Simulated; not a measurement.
NbAs$_{4}$Ge$_{2}$:
```yaml
crystal:
  lattice:
    - [3.76387, 0.00000, 0.00000]
    - [-1.88193, 3.25961, 0.00000]
    - [0.00000, 0.00000, 47.00000]
  atoms:
    - { symbol: As, position: [0.33333, 0.66667, 0.39161] }
    - { symbol: Ge, position: [0.66667, 0.33333, 0.41595] }
    - { symbol: As, position: [0.66667, 0.33333, 0.46804] }
    - { symbol: Nb, position: [0.00000, 0.00000, 0.50000] }
    - { symbol: As, position: [0.66667, 0.33333, 0.53196] }
    - { symbol: Ge, position: [0.66667, 0.33333, 0.58405] }
    - { symbol: As, position: [0.33333, 0.66667, 0.60839] }
```
The layer is periodic in x and y and isolated along z.

In-plane strain on the PBE-relaxed layer, atoms relaxed; DFT-PBE with PAW potentials. Strained cells keep their symmetry and size, so buckling under compression is not allowed; words on stability below refer to the unstrained layer.

```csv
strain x / y (%),ΔE (meV/atom),tension xx (N/m),tension yy (N/m),thickness (Å),work function (eV)
-2 / -2,8.9,-4.20,-4.20,10.28,4.90
-1 / 0,___,___,___,___,___
0 / 0,0.0,-0.01,-0.01,10.19,4.96
1 / 0,0.8,1.48,0.41,10.17,4.97
2 / 2,___,___,___,___,___
```

Some entries are withheld; supply them.


- 2 / 2, ΔE (meV/atom): 8.2
- 2 / 2, tension xx (N/m): 3.62
- 2 / 2, tension yy (N/m): 3.62
- 2 / 2, thickness (Å): 10.10
- 2 / 2, work function (eV): 5.02
- -1 / 0, ΔE (meV/atom): 0.9
- -1 / 0, tension xx (N/m): -1.59
- -1 / 0, tension yy (N/m): -0.43
- -1 / 0, thickness (Å): 10.21
- -1 / 0, work function (eV): 4.95

Space group P-6m2 (MA2Z4 (prismatic core, outer Z over the empty site)-type). The layer was typed in or built on a layer type; whether it exists free-standing was not checked. Symmetry was held in the PBE relaxation; whether a distortion lowers the energy is not shown. The workflow began spin-polarised and lost its moments. The cell computed holds one magnetic atom, so no antiferromagnetic order was within reach.

Potentials: the later of the program's two PAW sets.
